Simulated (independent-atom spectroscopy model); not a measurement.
**MnNi₃: neutron scattering length density**

Material: MnNi₃, density 8.27 g/cm³ (from a cell in the Crystallography Open Database). Calculated from tabulated bound coherent scattering lengths (real part) and cross sections, with absorption scaled as 1/v; nuclear scattering only.

Wavelength 4 Å.

| Item | Value |
| --- | --- |
| Scattering length density | 5.85 × 10⁻⁶ Å⁻² |
| Critical q | 0.0172 Å⁻¹ |
| Absorption coefficient | 1.28 cm⁻¹ |
| Incoherent coefficient | 0.345 cm⁻¹ |
| N × coherent cross section (no crystal structure) | 0.898 cm⁻¹ |
| 1/e length, absorption and incoherent | 6.14 mm |
| X-ray scattering length density at Cu Kα (rₑNΣf₁, Henke) | 60.4 × 10⁻⁶ Å⁻² |
